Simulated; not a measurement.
AlB2W2:
```yaml
crystal:
  lattice:
    - [1.53863, -5.76580, 0.00000]
    - [1.53863, 5.76580, 0.00000]
    - [0.00000, 0.00000, 3.12230]
  atoms:
    - { symbol: Al, position: [0.00000, 0.00000, 0.00000] }
    - { symbol: W, position: [0.35621, 0.64379, 0.50000] }
    - { symbol: W, position: [0.64379, 0.35621, 0.50000] }
    - { symbol: B, position: [0.20523, 0.79477, 0.00000] }
    - { symbol: B, position: [0.79477, 0.20523, 0.00000] }
```

Relaxed with r²SCAN. Special points in fractions of this cell's reciprocal vectors: Γ (0.000, 0.000, 0.000); Y (-0.500, 0.500, 0.000); C0 (-0.268, 0.732, 0.000); Σ0 (0.268, 0.268, 0.000); Z (0.000, 0.000, 0.500); A0 (0.268, 0.268, 0.500); E0 (-0.268, 0.732, 0.500); T (-0.500, 0.500, 0.500); S (0.000, 0.500, 0.000); R (0.000, 0.500, 0.500).

Problem. List the band energies nearest the Fermi level at these points for r²SCAN in a plane-wave PAW code.

Solution. In eV from the Fermi level; about four levels below and three above (degenerate sets whole), none deeper than 8.9 eV; points with the same levels are listed once.

```
k                     below           above
--  -----------------------  --------------
Γ   -4.35 -4.18 -4.17 -3.71  0.92 0.97 1.56
Y   -4.44 -4.29 -4.22 -3.78  0.05 0.68 0.87
C0  -4.18 -4.05 -3.75 -3.66  0.38 0.86 1.08
Z   -1.91 -1.44 -1.38 -0.49  1.76 2.10 2.67
A0  -5.71 -3.88 -3.46 -0.51  0.07 0.22 2.71
T   -3.41 -1.70 -1.06 -0.91  2.36 3.03 3.17
S   -4.15 -4.11 -3.92 -3.54  0.33 0.89 0.99
R   -5.73 -3.77 -3.49 -0.54  0.06 0.30 2.75
```

Space group Cmmm. The start of the workflow was typed in or built on a structure type; neither database checked (COD, Materials Project) lists it. Its standing as an ambient phase is unchecked. Symmetry was held in the r²SCAN relaxation; whether a distortion lowers the energy is not shown. The run is not spin-polarised. Scalar-relativistic: spin–orbit coupling is off unless named, which matters more the heavier the elements.

Potentials: the later of the program's two PAW sets.
